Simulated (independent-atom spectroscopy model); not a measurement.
X-ray reflectivity of InSb / SiC

Simulated: specular X-ray reflectivity by Parratt recursion with Névot-Croce roughness and Henke factors; no beam divergence or background; θ is the grazing angle of incidence, not 2θ. Photon energy 10000 eV; layers from the top.

```
layer  density (g/cm³)  thickness (nm)  roughness of its top (nm)
 InSb             4.93            2.26                       0.66
  SiC             3.21       substrate                       0.75
```

```tsv
θ (°)	log₁₀ R
0.1	-0.02
0.15	-0.04
0.2	-0.07
0.25	-1.05
0.3	-1.51
0.35	-1.83
0.4	-2.08
0.45	-2.30
0.5	-2.49
0.55	-2.66
0.6	-2.83
0.65	-2.99
0.7	-3.15
0.75	-3.31
0.8	-3.46
0.85	-3.62
0.9	-3.78
0.95	-3.94
1	-4.10
1.05	-4.27
1.1	-4.44
1.15	-4.61
1.2	-4.78
1.25	-4.96
1.3	-5.13
1.35	-5.31
1.4	-5.48
1.45	-5.65
1.5	-5.82
1.55	-5.98
1.6	-6.13
1.65	-6.28
1.7	-6.42
1.75	-6.56
1.8	-6.69
1.85	-6.83
1.9	-6.97
1.95	-7.10
2	-7.25
2.05	-7.39
2.1	-7.54
2.15	-7.69
2.2	-7.85
2.25	-8.02
2.3	-8.18
2.35	-8.36
2.4	-8.53
2.45	-8.72
2.5	-8.90
```

The reflectivity stays below one half from 0.25° on. Away from its ends the grid shows no minima deeper than 0.02 in log₁₀ R, and log₁₀ R is -8.9 at 2.5°.
